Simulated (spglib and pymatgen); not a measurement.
The cell below is in an arbitrary setting: basis, origin, orientation and order of atoms are not standard.

```
CELL_PARAMETERS angstrom
     14.38139     3.12314     4.15662
      6.35710     3.42360    -5.29068
     11.40395     7.76267     3.58126
ATOMIC_POSITIONS crystal
  Ru 0.94732 0.21157 0.45007
  Ru 0.96037 0.81811 0.18260
  Ru 0.44732 0.82764 0.45007
  Ru 0.93427 0.30927 0.71754
  Ru 0.94732 0.67528 0.45007
  Ru 0.44732 0.29135 0.45007
  Ru 0.46037 0.19365 0.68260
  Ru 0.43427 0.19365 0.20870
  Ru 0.44732 0.29135 0.95007
  Ru 0.94732 0.67528 0.95007
  Ru 0.93427 0.81811 0.70870
  Ru 0.46037 0.68481 0.69144
  Ru 0.94732 0.21157 0.95007
  Ru 0.44732 0.82764 0.95007
  Ru 0.96037 0.30927 0.19144
  Ru 0.43427 0.68481 0.21754
  Si 0.13914 0.38293 0.33237
  Si 0.09366 0.72320 0.43578
  Si 0.28409 0.36833 0.43360
  Si 0.11055 0.13459 0.96654
  Si 0.30098 0.77972 0.96436
  Si 0.59366 0.51562 0.93578
  Si 0.75550 0.38293 0.21601
  Si 0.78409 0.49399 0.93360
  Si 0.25550 0.97175 0.71601
  Si 0.25550 0.11999 0.06777
  Si 0.63914 0.11999 0.18413
  Si 0.80098 0.72320 0.22846
  Si 0.75550 0.53117 0.56777
  Si 0.78409 0.13459 0.79300
  Si 0.09366 0.98730 0.67168
  Si 0.28409 0.00893 0.29300
  Si 0.61055 0.36833 0.60714
  Si 0.13914 0.53117 0.68413
  Si 0.11055 0.49399 0.10714
  Si 0.61055 0.00893 0.46654
  Si 0.63914 0.97175 0.83237
  Si 0.59366 0.77972 0.17168
  Si 0.30098 0.51562 0.72846
  Si 0.80098 0.98730 0.46436
```

What is the symmetry of this crystal? Give space group, standard cell and sites.

Orthorhombic, point group mmm, Pearson symbol oP40; the primitive cell holds 40 atoms. Sites, in one of the equivalent choices of origin:

Space group Pbcn (No. 60); a = 11.0910 Å, b = 8.9513 Å, c = 5.5427 Å, α = β = γ = 90.00°

| atom | site | symmetry | x | y | z |
|---|---|---|---|---|---|
| Si | 8d | 1 | 0.1321 | 0.3962 | 0.1037 |
| Si | 8d | 1 | 0.1797 | 0.0628 | 0.9132 |
| Si | 8d | 1 | 0.4259 | 0.2944 | 0.0582 |
| Ru | 4c | .2. | 0.0000 | 0.5762 | 0.2500 |
| Ru | 4c | .2. | 0.0000 | 0.0399 | 0.2500 |
| Ru | 8d | 1 | 0.2456 | 0.1878 | 0.2631 |

Coordinates from mp-22192 of the Materials Project (computed, not measured). Worked out with spglib and pymatgen to 0.01 Å.
